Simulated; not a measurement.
Problem. Each is relaxed and computed with DFT-PBEsol with PAW potentials. Which is the only one with almost no gap or none?
(A) InGaP2, R3m (In on 3a, Ga on 3a, P on 3a, P on 3a)
(B) Ga2AsP, R3m (Ga on 3a, Ga on 3a, P on 3a, As on 3a)
(C) AlGaP2, P-4m2 (Al on 1c, Ga on 1a, P on 2g)
(D) InP, P3_221 (In on 3a, P on 3b)

Solution. D, InP, P3_221 (In on 3a, P on 3b). InP: no clear gap (with spin–orbit coupling, 0.03 eV on the k-mesh, at Γ; PBEsol underestimates gaps, so this doesn't show that the phase is truly a metal); InGaP2: gap 0.66 eV (direct); Ga2AsP: gap 0.96 eV (direct); AlGaP2: gap 1.46 eV (indirect). Typed or built starts, not in the databases checked: InP, P3_221 (In on 3a, P on 3b). Not the usual ambient phase: InP, P3_221 (In on 3a, P on 3b). Standing as an ambient phase not checked: InGaP2, R3m (In on 3a, Ga on 3a, P on 3a, P on 3a); Ga2AsP, R3m (Ga on 3a, Ga on 3a, P on 3a, As on 3a); AlGaP2, P-4m2 (Al on 1c, Ga on 1a, P on 2g). Perhaps ordered models of mixed-site phases: InGaP2, R3m (In on 3a, Ga on 3a, P on 3a, P on 3a); Ga2AsP, R3m (Ga on 3a, Ga on 3a, P on 3a, As on 3a); AlGaP2, P-4m2 (Al on 1c, Ga on 1a, P on 2g). All cells were relaxed under the symmetry of their starts (and spin orders); stability against distortions was not tested throughout. Spin–orbit coupling is left out wherever it is not named.

Potentials: the later of the program's two PAW sets.
